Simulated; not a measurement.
## How far is this HfN₃F from the hull?

Method: DFT PBE, scalar-relativistic, plane waves, PAW. All cells share a 420 eV cutoff and Γ-centred k meshes spaced at most about 0.3 Å⁻¹ (about 0.25 or finer for metals, 2π included). No spin polarisation.

The zero of energy is the elements' standard structures at the same level (F₂, N₂ as molecules); no fitted shifts are applied.

All energies are static (0 K, no zero-point motion). Spin–orbit coupling, which can matter for Hf, is left out.

The competitors are the elements and 6 reference phases of this chemical system (from databases or known types: Hf2N, Hf3N2, Hf3N4, Hf4N3, HfF4, HfN), relaxed at the same level; other known phases may be missing.

The candidate was reached from: Gd3GaC type (Pm-3m).

```
Hf N F
1.0
     3.63986    0.00000    0.00000
     0.00000    3.63986    0.00000
     0.00000    0.00000    3.63986
Hf N F
1 3 1
Direct
  0.50000 0.50000 0.50000
  0.50000 0.00000 0.00000
  0.00000 0.50000 0.00000
  0.00000 0.00000 0.50000
  0.00000 0.00000 0.00000
```

Question: Into what would it decompose?

Answer: Its formation energy is 1.396 eV/atom. The lowest competing mixture at this composition is this:

```
 phase    space group             source  share of atoms  ΔE_f (eV/atom)
N₂ gas              -            element          0.4000           0.000
  HfF4  C2/c (No. 15)  Materials Project          0.2500          -3.710
 Hf3N4  Pnma (No. 62)  Materials Project          0.3500          -1.581
```

The mixture lies at -1.481 eV/atom, and the candidate lies 2.88 eV/atom above it. The candidate matches no cell in the subsets of the Crystallography Open Database and the Materials Project at hand. Such a cell could exist only far from equilibrium. It has the antiperovskite type.
